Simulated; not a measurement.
The relaxed structure here is a generated cell of TaN: the first start was made by placing the elements on the sites of a structure type, and the end was not matched to a known phase here, so it may be hypothetical. Known forms of TaN include space group No. 225.

One stationary structure of TaN. Level of theory: r2SCAN (plane waves to 500 eV, PAW, scalar-relativistic).

```xyz
2
Lattice="2.9492 0.0000 0.0000 0.0000 2.9492 0.0000 0.0000 0.0000 3.0883" Properties=species:S:1:pos:R:3 pbc="T T T"
Ta     1.4746     1.4746     0.0000
N      0.0000     0.0000     0.0000
```

### Question
Determine the symmetry and give the standard cell with its independent sites.

### Answer
Space group P4/mmm (No. 123); a = 2.9492 Å, b = 2.9492 Å, c = 3.0883 Å, α = 90.00°, β = 90.00°, γ = 90.00°

```
atom  site  symmetry       x       y       z
----  ----  --------  ------  ------  ------
Ta      1c     4/mmm  0.5000  0.5000  0.0000
N       1a     4/mmm  0.0000  0.0000  0.0000
```

### Question
Give the shortest distances between elements (the closest pairs, up to four, under 3.6 Å).

### Answer
N–Ta 2.09 Å; Ta–Ta 2.95 Å; N–N 2.95 Å.

```json
{
  "volume_per_atom": "13.43 Å³",
  "density": "12.05 g/cm³",
  "band_gap": "zero (metallic)",
  "Density of states at the Fermi level": "about 0.31 states/eV/atom (0.05 eV Fermi–Dirac broadening, 16×16×15 k-mesh)"
}
```

No spin polarisation in the result.

The run could not lose the symmetry of its start, so the end can be a saddle point.
